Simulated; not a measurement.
MnGe$_{2}$P$_{4}$:
```
CELL_PARAMETERS angstrom
      3.61136     0.00000     0.00000
     -1.80568     3.12753     0.00000
      0.00000     0.00000    45.00000
ATOMIC_POSITIONS crystal
  P  0.33333 0.66667 0.39867
  Ge 0.66667 0.33333 0.42252
  P  0.66667 0.33333 0.47449
  Mn 0.00000 0.00000 0.50000
  P  0.33333 0.66667 0.52551
  Ge 0.33333 0.66667 0.57748
  P  0.66667 0.33333 0.60133
```
The run is spin-polarised.
The layer is periodic in x and y and isolated along z.

Relaxed with PBE.

Question: All from the unnamed program at the PBE level (PAW), unless another level is named. Give the magnetic order.

Answer: ferromagnetic.

Question: Predict the net moment.

Answer: 0.36 μB per atom.

Space group P-3m1 (MA2Z4 (octahedral core, outer Z over the far inner Z)-type). The layer was typed in or built on a layer type; whether it exists free-standing was not checked. The cell was relaxed with PBE under the symmetry of its start; its stability against distortions is not shown here. The final state is ferromagnetic, chosen from 3 collinear starts compared on coarse meshes (ties went to the first, and starts can fall back to one state), not a proven ground state.

Potentials: the later of the program's two PAW sets.
